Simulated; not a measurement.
LiCa2CuN2:
```cif
data_Ca4Cu2Li2N4
_chemical_formula_sum 'Li2 Ca4 Cu2 N4'
_space_group_name_H-M_alt 'P42/mnm'
_space_group_IT_number 136
_space_group_name_Hall '-P 4n 2n'
_cell_length_a 5.27106
_cell_length_b 5.27106
_cell_length_c 6.58936
_cell_angle_alpha 90.000
_cell_angle_beta 90.000
_cell_angle_gamma 90.000
loop_
_atom_site_label
_atom_site_type_symbol
_atom_site_symmetry_multiplicity
_atom_site_Wyckoff_symbol
_atom_site_fract_x
_atom_site_fract_y
_atom_site_fract_z
_atom_site_occupancy
Li1 Li 2 a 0.00000 0.00000 0.00000 1
Ca1 Ca 4 d 0.00000 0.50000 0.25000 1
Cu1 Cu 2 b 0.00000 0.00000 0.50000 1
N1 N 4 f 0.25135 0.25135 0.00000 1
```

Relaxed at zero pressure with plane-wave PAW HSE06.

### Question
The volume is raised by 6 % and shape and atoms relax at that volume. What pressure results, and how do the axes share the change?

### Answer
-4.2 GPa; a 1.7 %, b 1.7 %, c 2.5 %; the energy rises by 13 meV/atom.

### Question
The gap sampled on the k-mesh is 2.14 eV before. And after?

### Answer
2.15 eV.

### Question
Give the new structure.

### Answer

Space group P4₂/mnm (No. 136); a = 5.361 Å, b = 5.361 Å, c = 6.753 Å, α = 90.00°, β = 90.00°, γ = 90.00°

```tsv
atom	site	symmetry	x	y	z
Li	2a	m.mm	0.0000	0.0000	0.0000
Ca	4d	-4..	0.0000	0.5000	0.2500
Cu	2b	m.mm	0.0000	0.0000	0.5000
N	4f	m.2m	0.2532	0.2532	0.0000
```

The phase is kept; no other phase was compared at this pressure.

Space group P4_2/mnm. The first step of the workflow began from a Materials Project structure, measured or hypothetical; the Crystallography Open Database copy checked does not list it. With Li and Cu taken as one species the cell has the higher symmetry P4_2/mmc, so it may be an ordered model of a mixed-site phase. Whether it is the stable phase at ambient conditions was not checked. The HSE06 relaxation kept the symmetry of its start; whether a distortion lowers the energy is not shown. No spin polarisation was allowed.

Potentials: the later of the program's two PAW sets.
